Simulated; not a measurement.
This run works on a generated trial structure, not on a known crystal.

Input and command of a plane-wave DFT calculation:

```yaml
crystal:
  lattice:
    - [3.2017084471, 0.0, 0.0]
    - [-1.6008542235, 2.7727608507, 0.0]
    - [0.0, 0.0, 10.4126509911]
  atoms:
    - { symbol: V, position: [0.6666666667, 0.3333333333, 0.8490885407] }
    - { symbol: V, position: [0.6666666667, 0.3333333333, 0.1509114593] }
    - { symbol: S, position: [0.3333333333, 0.6666666667, 0.7080252895] }
    - { symbol: S, position: [0.3333333333, 0.6666666667, 0.2919747105] }
    - { symbol: S, position: [0.0, 0.0, 0.0] }
basis:
  ecutwfc: 420
kpoints:
  mp_grid: { grid: [12, 12, 4] }
hamiltonian:
  xc: pbe
scf:
  occupations: { method: gaussian, width: 0.1 }
output:
  forces: true
  stress: true
  eigenvalues: true
relax:
  adjacent_minimum: "off"
  f_tol: 0.01
  max_steps: 30
  cell: { stress_tol: 0.1, fix: [volume] }
```

```bash
dft run input.yaml --threads 1 --pin off --max-ram 2560MiB --backend cpu --events-out ev --progress --plain --runs-dir out
```

Processor: Arm Neoverse V1, 1 thread, on a host shared with other jobs.

**Question.** How long does it run, and how much memory does it take?

**Answer.** About 69 s, peak memory 0.4 GiB. It solves 27 bands at 57 k points (after reduction by symmetry) with about 1775 plane waves, in 30 SCF iterations over 5 ionic steps.
